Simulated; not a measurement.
GdMg3:
```
CELL_PARAMETERS angstrom
      0.00000     3.66774     3.66774
      3.66774     0.00000     3.66774
      3.66774     3.66774     0.00000
ATOMIC_POSITIONS crystal
  Gd 0.00000 0.00000 0.00000
  Mg 0.50000 0.50000 0.50000
  Mg 0.25000 0.25000 0.25000
  Mg 0.75000 0.75000 0.75000
```
Starting moments (μB, in the order of the atoms Gd Mg Mg Mg): 7.6 0.0 0.0 0.0.

Relaxed with r²SCAN.

Q: Map the electron localisation function on the plane through (0.000, 0.000, 0.000) spanned by u = [1, 0, 0] and v = [-1, 1, 1] in lattice vectors, from r²SCAN in a plane-wave PAW code.

A: x is the fraction of u, y of v (the angle between them is 90°; rows are the nearest grid lines); atoms in the plane: Gd at (0.00, 0.00), Mg at (0.00, 0.50), Mg at (0.50, 0.25), Mg at (0.50, 0.75).
```
|038996201367888763102699830|
|899984101467777764101489998|
|999863112455444554211368999|
|654310122100000001221013456|
|221001231001232100132100122|
|001134430034333430034431100|
|444566630034323430036665444|
|455667640024444420046766554|
|001357774100010001477753100|
|000025776410000014677520000|
|443001577777666777775100344|
|124400267788888887762004421|
|124400267788888887762004421|
|443001577777666777775100344|
|000025776410000014677520000|
|001357774100010001477753100|
|455667640024444420046766554|
|444566630034323430036665444|
|001134430034333430034431100|
|221001231001232100132100122|
|654310122100000001221013456|
|999863112455444554211368999|
|899984101467777764101489998|
|038996201367888763102699830|
```
Scale: ten equal steps from 0.039 (start of '0') to 0.841 (end of '9'), in the order '0123456789'; x runs from 0.000 to 1.00, y from 0.000 (bottom) to 1.00 (top).

The density is the valence pseudo-density with augmentation charge, so density and ELF within about 1 Å of a nucleus are not all-electron values.

Space group Fm-3m. The workflow started from an entry of the Crystallography Open Database (COD). Whether it is the stable phase at ambient conditions was not checked. Symmetry was held in the r²SCAN relaxation; its stability against distortions is not shown here. The final state is ferromagnetic, the only order run, not a proven ground state. The cell computed holds one magnetic atom, so no antiferromagnetic order was within reach. The 4f shell is in the valence, and the state reached may lie above the lowest one. Other orbital occupations within this spin state were not tried. No Hubbard U is applied. Spin–orbit coupling is left out wherever it is not named.

Potentials: the later of the program's two PAW sets.
